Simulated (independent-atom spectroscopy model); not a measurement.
LaTe: ion backscattering

Material: LaTe, density 6.684 g/cm³ (from a cell in the Crystallography Open Database). Simulated ion backscattering from a thin film (Rutherford cross sections with L'Ecuyer screening, mean atomic weights, no energy loss or resonances); ideal resolution, and atoms about as light as the ion give no peak.

Conditions: 1 MeV ⁴He ions, scattering angle 150°.

```
energy (keV)  assignment  relative intensity  kinematic factor  cross section (b/sr)
         889          Te                83.4            0.8895                  15.8
         898          La               100.0            0.8980                  18.9
```

Question: How do the shares of the listed intensity compare with the atomic fractions?

Answer: La: 54.5 % of the intensity, 50.0 % of the atoms; Te: 45.5 % of the intensity, 50.0 % of the atoms. The Rutherford cross section grows roughly as Z².
